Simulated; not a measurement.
A starting guess for Sb:

```
CELL_PARAMETERS angstrom
      2.17271     1.25441     3.74778
     -2.17271     1.25441     3.74778
      0.00000    -2.50883     3.74778
ATOMIC_POSITIONS crystal
  Sb 0.23300 0.23300 0.23300
  Sb 0.76700 0.76700 0.76700
```

Task: What pressure and largest force component does plane-wave PAW PBEsol find here?

Result: -0.7 GPa and 0.10 eV/Å.

Task: Cell and atoms are relaxed under the start's symmetry. What changes?

Result: The volume shrinks by 2.2 % and the energy changes by -3 meV/atom; space group R-3m. Structure at the end of this first relaxation, on a coarse k-mesh:
```
CELL_PARAMETERS angstrom
      2.16365     1.24918     3.69425
     -2.16365     1.24918     3.69425
      0.00000    -2.49836     3.69425
ATOMIC_POSITIONS crystal
  Sb 0.23505 0.23505 0.23505
  Sb 0.76495 0.76495 0.76495
```

The cell was relaxed with PBEsol under the symmetry of its start. Spin–orbit coupling is left out wherever it is not named.

Potentials: the earlier of the program's two PAW sets. The files were generated under PBE; for other functionals the program regenerates the frozen cores, and for LDA and PBEsol the local potential too.
